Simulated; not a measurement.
According to DFT-PBE with PAW potentials, HfS3 in the monoclinic phase (P2_1/m; Hf on 2e, S on 2e, S on 2e, S on 2e) relaxes to a = 5.154 Å, b = 3.619 Å, c = 9.896 Å, β = 95.4°. Its formation energy from the elements is -1.19 eV/atom, with no fitted shifts.

The Kohn–Sham gap is 1.12 eV (indirect).

The first step of the workflow began from a Materials Project structure, measured or hypothetical; the Crystallography Open Database copy checked does not list it. Whether it is the stable phase at ambient conditions was not checked. The cell was relaxed with PBE under the symmetry of its start; whether a distortion lowers the energy is not shown. The run is not spin-polarised. A crystal of weakly bound layers computed without a dispersion correction: the cell and the soft elastic constants depend strongly on that. The references are the lowest solids computed at this level, not always the standard phases. Spin–orbit coupling is left out wherever it is not named.

Potentials: the earlier of the program's two PAW sets.
